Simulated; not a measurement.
**Bi2S3: 209Bi nuclear quadrupole resonance**

Cell: an entry of the Crystallography Open Database (COD) (listed for 1.0 GPa), ions relaxed with PBE at fixed cell.

```cif
data_structure
_symmetry_space_group_name_H-M 'P 1'
_symmetry_Int_Tables_number 1
_cell_length_a 11.1360
_cell_length_b 3.9574
_cell_length_c 11.0350
_cell_angle_alpha 90.000
_cell_angle_beta 90.000
_cell_angle_gamma 90.000
_cell_volume 486.31
loop_
_atom_site_label
_atom_site_type_symbol
_atom_site_fract_x
_atom_site_fract_y
_atom_site_fract_z
_atom_site_occupancy
Bi1 Bi 0.00674 0.25000 0.67531 1
Bi2 Bi 0.49326 0.75000 0.17531 1
Bi3 Bi 0.50674 0.25000 0.82469 1
Bi4 Bi 0.99326 0.75000 0.32469 1
Bi5 Bi 0.33381 0.25000 0.46857 1
Bi6 Bi 0.16619 0.75000 0.96857 1
Bi7 Bi 0.83381 0.25000 0.03143 1
Bi8 Bi 0.66619 0.75000 0.53143 1
S9 S 0.05027 0.25000 0.12972 1
S10 S 0.44973 0.75000 0.62972 1
S11 S 0.55027 0.25000 0.37028 1
S12 S 0.94973 0.75000 0.87028 1
S13 S 0.37711 0.25000 0.05664 1
S14 S 0.12289 0.75000 0.55664 1
S15 S 0.87711 0.25000 0.44336 1
S16 S 0.62289 0.75000 0.94336 1
S17 S 0.21849 0.25000 0.80486 1
S18 S 0.28151 0.75000 0.30486 1
S19 S 0.71849 0.25000 0.69514 1
S20 S 0.78151 0.75000 0.19514 1
```

Atom numbers follow the list; atoms alike are taken as one site, whose name carries the number of the first.

Computed with an electronic-structure code: DFT, PBE, plane waves and PAW, scalar-relativistic, 420 eV cutoff, Γ-centred 3×7×3 k-points, Fermi–Dirac smearing 0.02 eV.

209Bi: I = 9/2, Q = -516.0 mb (year-2017 value). Static lattice, zero field.

(1) Predict the zero-field 209Bi lines of each site.

Answers

(1) For I = 9/2 and η = 0 the lines are |C_Q|/24 times 1, 2, 3 and 4; η shifts the lowest up most. At large η the states mix, and weaker lines appear at sums of the main ones; lines under 5 % of the strongest are left out.

| site | atoms | V_zz (10²¹ V/m²) | C_Q (MHz) | η | line frequencies (MHz) |
| --- | --- | --- | --- | --- | --- |
| Bi1 | 1, 2, 3, 4 | 4.26 | -53.1 | 0.75 | 4.61, 5.92, 6.58, 8.45, 10.5 |
| Bi5 | 5, 6, 7, 8 | -16.23 | 203 | 0.10 | 9.12, 16.7, 25.3, 33.7 |

Spin–orbit coupling is left out, which by the program's warning shifts gradients at and beside heavy atoms such as Bi by some per cent, and by up to a factor of two. Newer work puts Q(²⁰⁹Bi) near −420 mb, which would lower these couplings by about a fifth.

The relaxation (6 steps) took 3.8 min of wall time (7.5 min of CPU time) and 1.4 GiB at its peak, on 2 threads of Arm Neoverse V1 (aarch64; 28 cores open to the job, memory cap 5.0 GiB, no GPU), a shared host with a load of 0.9 a core.
